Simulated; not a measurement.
**ZrBi (WC-type structure)**

Method: PBE, scalar-relativistic; no spin polarisation; PAW, 420 eV, 10×10×10 k-mesh, Gaussian smearing of 0.05 eV. The datasets are the program's generated set soft_2.

```
Zr Bi
1.0
     3.91220    0.00000    0.00000
    -1.95610    3.38806    0.00000
     0.00000    0.00000    4.01127
Zr Bi
1 1
Direct
  0.00000 0.00000 0.00000
  0.66667 0.33333 0.50000
```

This is a trial structure; measured cells of the compound in the Crystallography Open Database are in space group Cmcm.

The cell has space group P-6m2 (read at 0.01 Å). In it the stress is -0.01, -0.01, 0.01, 0.00, 0.00, 0.00 GPa and the largest force component 0.000 eV/Å. Each change below starts from this cell, without further relaxation. Stress is in GPa, positive in compression, in the order xx, yy, zz, yz, xz, xy; energies are counted from the cell above and are free energies with the smearing's entropy, which match forces and stress in a metal.

Q: What happens when atom 2 (Bi) is moved by 0.05 Å along y?

A: The energy changes by 5.7 meV per cell, and the force on it along the shift is -0.235 eV/Å (−F/u = 4.71 eV/Å²). Stress: -0.86, 0.84, 0.15, 0.00, 0.00, 0.00.
```
atom  Fx (eV/Å)      Fy     Fz
 Zr1      0.000   0.235  0.000
 Bi2      0.000  -0.235  0.000
```
In a harmonic crystal the energy would rise by −½F·u = ½ × 4.71 × 0.05² eV = 5.9 meV, close to the run's value; the rest is anharmonic or numerical.

Q: What happens when atom 1 (Zr) is moved by 0.05 Å along z?

A: The energy changes by 10.4 meV per cell, and the force on it along the shift is -0.414 eV/Å (−F/u = 8.28 eV/Å²). Stress: 0.13, 0.13, 0.07, 0.00, 0.00, 0.00.
```tsv
atom	Fx (eV/Å)	Fy	Fz
Zr1	0.000	0.000	-0.414
Bi2	0.000	0.000	0.414
```
In a harmonic crystal the energy would rise by −½F·u = ½ × 8.28 × 0.05² eV = 10.3 meV, which matches.

Q: What stress follows from an engineering strain of 1 % in xz, atoms carried along?

A: 0.01, 0.00, 0.02, 0.00, -0.72, 0.00 GPa; the energy changes by 1.2 meV per cell.
The change of the stress over the strain gives a clamped-atom stiffness of about 72 GPa for this component.
In a harmonic crystal the energy would rise by V(½Cε² − σ₀ε), with σ₀ the stress of the unstrained cell, = 1.2 meV, which matches.

Q: A single strain component, atoms carried along, gave the stress 0.01, 0.00, 0.02, 0.00, 0.72, 0.00. Which component, and about how large?

A: An engineering strain of -1 % in xz; the energy changes by 1.2 meV per cell.

Q: All atoms and the cell are disturbed at random:
```xyz
2
Lattice="3.9264 0.0095 0.0388 -1.9550 3.3667 -0.0160 0.0398 0.0040 4.0597" Properties=species:S:1:pos:R:3 pbc="T T T"
Zr   -0.1688   -0.0676   -0.1310
Bi    2.1547    1.1982    2.1814
```
Give the energy change, the stress and the forces.

A: 498.6 meV per cell; stress 0.33, 6.23, 5.21, 1.34, 3.01, -6.24 GPa.
```
atom  Fx (eV/Å)      Fy      Fz
 Zr1      1.135   0.210   2.301
 Bi2     -1.135  -0.210  -2.301
```

Q: All atoms and the cell are disturbed at random:
```
CELL_PARAMETERS angstrom
3.89819 0.04874 -0.04520
-1.90689 3.37645 0.02727
-0.04634 0.00553 4.05382
ATOMIC_POSITIONS crystal
Zr 0.99824 0.99472 0.00434
Bi 0.66843 0.33862 0.49566
```
Give the energy change, the stress and the forces.

A: 17.5 meV per cell; stress -0.92, -0.21, -1.58, -0.27, 1.44, -0.62 GPa.
| atom | Fx (eV/Å) | Fy | Fz |
| --- | --- | --- | --- |
| Zr1 | 0.097 | 0.106 | -0.259 |
| Bi2 | -0.097 | -0.106 | 0.259 |

No spin–orbit coupling, a notable omission for heavy elements.

Time and hardware: 7 timed runs behind this (PBE single point; inputs of 2 atoms) needed 5 to 31 s of wall time each (median 12 s), on 2 threads of Arm Neoverse V1. Launch command: `dft run input.yaml --threads 2 --pin off --max-ram 2662MiB --backend cpu --events-out ev --progress --plain --runs-dir out`. The hosts were shared, and the program was a development build.
